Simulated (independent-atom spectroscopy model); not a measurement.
## X-ray fluorescence of Cs₂HgPdCl₆

Material: Cs₂HgPdCl₆, density 4.344 g/cm³ (from a cell in the Crystallography Open Database). Calculated with the Sherman equation for a thick sample under monochromatic light: primary fluorescence only, ideal detector. Only a fixed set of main lines is modelled (Kα, Kβ; from Sc Lℓ, Lη, Lα, Lβ1-4,6,15, Lγ1-3; from Gd Mα and Mβ, which are rough), and Siegbahn partners within 80 eV are merged at their weighted mean. Lines under 1 keV or 0.3 % are left out.

Input settings:

```yaml
task: "xrf"
elements: ["Cs", "Hg", "Pd", "Cl"]
counts: [2, 1, 1, 6]
density: 4.344   # g/cm^3
photon_energy: 20.216   # keV
incidence_angle: 45   # deg
take_off_angle: 45   # deg
```

Conditions: 20.216 keV photons, incidence 45°, take-off 45° from the surface.

| energy (keV) | assignment | relative intensity | depth (μm) |
| --- | --- | --- | --- |
| 2.195 | Hg Mα1,2 | 2.2 | 1.5 |
| 2.281 | Hg Mβ | 1.4 | 1.6 |
| 2.622 | Cl Kα1,2 | 1.0 | 1.4 |
| 4.285 | Cs Lα1,2 | 2.8 | 2.3 |
| 4.620 | Cs Lβ1 | 2.0 | 2.8 |
| 4.690 | Cs Lβ3,4 | 1.4 | 2.9 |
| 4.935 | Cs Lβ2,15 | 0.60 | 3.2 |
| 5.281 | Cs Lγ1 | 0.32 | 2.9 |
| 5.549 | Cs Lγ2,3 | 0.31 | 2.9 |
| 8.722 | Hg Lℓ | 4.3 | 7.8 |
| 9.899 | Hg Lα2 | 11.1 | 10 |
| 9.989 | Hg Lα1 | 100.0 | 10 |
| 10.647 | Hg Lη | 1.9 | 12 |
| 11.481 | Hg Lβ6 | 1.8 | 14 |
| 11.561 | Hg Lβ4 | 8.4 | 14 |
| 11.824 | Hg Lβ1 | 88.1 | 15 |
| 11.923 | Hg Lβ2,15 | 29.7 | 15 |
| 11.992 | Hg Lβ3 | 10.2 | 15 |
| 13.830 | Hg Lγ1 | 18.8 | 16 |
| 14.158 | Hg Lγ2 | 2.5 | 16 |
| 14.262 | Hg Lγ3 | 2.8 | 15 |

The depth is the 1/e sampling depth of each line in this geometry.

No peak is listed for Pd: its lines are not excited, lie outside the range or fall under the cut.
